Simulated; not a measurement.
Formation energy of RaSi2 (space group P-3m1, from a cell of BaSi2)

Level of theory: DFT, PBEsol, scalar-relativistic, no spin polarisation; plane waves to 600 eV with PAW datasets, Γ-centred 10×10×6 mesh, 0.05 eV Gaussian smearing; PAW files: the program's generated set soft_2.

The start was a prototype's sites filled with these elements, not a measured cell.

It takes space group P-3m1 (No. 164, trigonal). Conventional cell: a = 4.056 Å, b = 4.056 Å, c = 5.467 Å, α = 90.00°, β = 90.00°, γ = 120.00°. Ra (site symmetry -3m) is surrounded by 12 Si at 3.36 to 3.85 Å. Around Si (site symmetry 3m) lie 3 Si at 2.43 Å. (Shells end 15 % past the nearest neighbour.)

The elements were computed in their standard states with the same datasets, cutoff and functional (metals past bismuth relaxed, though not below 94.5 % of their measured volumes, the rest of the way estimated from pressure and bulk modulus). Absolute energies hang on the potentials; compare differences alone.

Energy of the relaxed cell (3 atoms, smearing extrapolated to zero): -16429.252 eV. Elements, in eV/atom: Ra -15185.392, Si -621.493.

What is the formation energy?

[-16429.252 − (1 × -15185.392 + 2 × -621.493)] / 3 = -0.29 eV/atom, or -28 kJ per mole of atoms.

The value is for 0 K, without zero-point energy. A negative value shows stability against the elements alone, not against other compounds or structures.

Spin–orbit coupling, which matters for such heavy elements, is left out.

Wall times with 3 atoms in the input, where recorded: PBEsol fixed-volume relaxation (4 runs), 13 to 15 s each; PBEsol single point, 16 s. They ran on 4 threads of Arm Neoverse V1. Launch command: `dft run input.yaml --threads 4 --pin off --max-ram 4096MiB --backend cpu --events-out ev --progress --plain --runs-dir out`. The times give a sense of scale, and aren't a controlled comparison. The hosts were shared, so the times are rough. The program was a development build.
